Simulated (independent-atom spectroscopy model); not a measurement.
## X-ray reflectivity of GaAs / Al₂O₃

Calculated: specular X-ray reflectivity by Parratt recursion with Névot-Croce roughness and Henke factors; no beam divergence or background; θ is the grazing angle of incidence, not 2θ. Photon energy 6930.3 eV; layers from the top.

```tsv
layer	density (g/cm³)	thickness (nm)	roughness of its top (nm)
GaAs	4.56	8.3	0.2
Al₂O₃	3.95	substrate	0.32
```

(θ (°), log₁₀ R): (0.100, -0.01), (0.150, -0.02), (0.200, -0.02), (0.250, -0.04), (0.300, -0.06), (0.350, -0.59), (0.400, -1.10), (0.450, -1.41), (0.500, -1.65), (0.550, -1.86), (0.600, -2.05), (0.650, -2.23), (0.700, -2.39), (0.750, -2.54), (0.800, -2.67), (0.850, -2.79), (0.900, -2.90), (0.950, -2.99), (1.000, -3.08), (1.050, -3.16), (1.100, -3.24), (1.150, -3.33), (1.200, -3.41), (1.250, -3.50), (1.300, -3.58), (1.350, -3.66), (1.400, -3.73), (1.450, -3.80), (1.500, -3.86), (1.550, -3.91), (1.600, -3.96), (1.650, -4.02), (1.700, -4.07), (1.750, -4.12), (1.800, -4.18), (1.850, -4.25), (1.900, -4.31), (1.950, -4.36), (2.000, -4.42), (2.050, -4.47), (2.100, -4.51), (2.150, -4.55), (2.200, -4.59), (2.250, -4.63), (2.300, -4.67), (2.350, -4.71), (2.400, -4.76), (2.450, -4.81), (2.500, -4.85), (2.550, -4.90), (2.600, -4.95), (2.650, -4.99), (2.700, -5.03), (2.750, -5.06), (2.800, -5.09), (2.850, -5.12), (2.900, -5.16), (2.950, -5.19), (3.000, -5.23), (3.050, -5.27)

The reflectivity stays below one half from 0.35° on. Away from its ends the grid shows no minima deeper than 0.02 in log₁₀ R, and log₁₀ R is -5.3 at 3.05°.
